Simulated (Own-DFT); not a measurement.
# Short bonds, stiff crystals?

No measurement is shown. These are fixed-geometry runs of a retired plane-wave code named Own-DFT, which no person has reviewed; spin and spin-orbit coupling are neglected.

Known weak points (not all hold for every row): forces on such cells moved up to 12 meV/angstrom on a denser k mesh; forces not confirmed at this smearing and k mesh; k mesh not checked against a denser one; forces on such cells passed a denser k mesh, each cell not checked; stress not checked against mesh or cutoff.

All runs are PBE with PseudoDojo norm-conserving files; cutoff and k mesh are each material's own. Every cell starts from measured lattice constants and was given uniform random strains and small random moves of its atoms. Each triple is the change of volume in per cent, the rms move u in Å and the pressure in GPa.

- 2H SiC (C36Si36), 10.36 Å³/atom unstrained: (-2.07, 0.051, 10.51); (-1.71, 0.049, 9.39); (0.19, 0.053, 5.70); (1.54, 0.049, 2.55); (1.95, 0.054, 1.70); (1.98, 0.052, 0.86); (2.49, 0.044, -0.31)
- wurtzite AlN (Al36N36), 10.45 Å³/atom unstrained: (-2.32, 0.049, 10.63); (-1.09, 0.050, 8.16); (-0.79, 0.049, 7.17); (-0.41, 0.052, 7.27); (-0.24, 0.049, 6.28); (0.83, 0.050, 3.73); (1.63, 0.047, 2.22)
- wurtzite GaN (Ga36N36), 11.42 Å³/atom unstrained: (-2.60, 0.048, 13.21); (-2.55, 0.051, 13.02); (-2.18, 0.046, 11.98); (0.95, 0.051, 5.92); (1.15, 0.050, 5.48); (1.49, 0.045, 4.20); (2.13, 0.045, 3.35)
- diamond silicon (Si64), 20.02 Å³/atom unstrained: (-2.16, 0.051, 4.97); (-1.19, 0.049, 3.57); (-0.76, 0.046, 3.23); (-0.35, 0.055, 3.14); (-0.12, 0.050, 2.75); (1.42, 0.050, 1.32); (1.93, 0.051, 0.75)
- zincblende InP (In48P48), 25.27 Å³/atom unstrained: withheld
- grey tin (Sn64), 34.15 Å³/atom unstrained: (-1.45, 0.049, 4.56); (-0.27, 0.047, 3.76); (-0.27, 0.052, 3.86); (-0.14, 0.052, 3.80); (0.16, 0.048, 3.58); (0.90, 0.052, 3.28); (1.07, 0.047, 3.18)

## Working it out

Fit a line to each set against the fractional change of volume; B is minus its slope, and u is nearly the same within a set. To take it to zero pressure, assume that B rises by 4 GPa for each GPa: B0 = B - 4 x (mean pressure). The bond length of an ideal tetrahedral crystal with the unstrained volume v is d = (√3/4)(8 v)^(1/3). Cohen's empirical rule reads B0 = (1971 - 220 L) d^(-3.5) GPa, with L = 0 for group IV crystals and SiC and 1 for III-V compounds.

```
material,L,d (Å),B (GPa),mean P (GPa),B0 (GPa),rule (GPa)
2H SiC (C36Si36),0,1.888,228 ± 9,4.3,211 ± 9,213
wurtzite AlN (Al36N36),1,1.893,216 ± 11,6.5,190 ± 11,188
wurtzite GaN (Ga36N36),1,1.950,207 ± 5,8.2,175 ± 5,169
diamond silicon (Si64),0,2.352,98 ± 5,2.8,87 ± 5,99
zincblende InP (In48P48),1,2.541,?,?,?,67
grey tin (Sn64),0,2.810,54 ± 3,3.7,39 ± 3,53
```

A line through ln[B0/(1971 - 220 L)] against ln d has a slope of -4.3 ± 0.1 and a scatter of 3 %. Against the rule, B0 stands at 99 % for 2H SiC, 101 % for wurtzite AlN, 103 % for wurtzite GaN, 88 % for diamond silicon, 73 % for grey tin. PBE tends to make silicon and heavier crystals too soft, and the rule itself is only a guide.

## Withheld run

Question: what B0 does the fitted trend give for zincblende InP (In48P48)?

The line gives 54 GPa. Its own runs give B = 78 ± 2 GPa at a mean pressure of 4.2 GPa, so B0 = 61 GPa. It lies off the trend of the others.
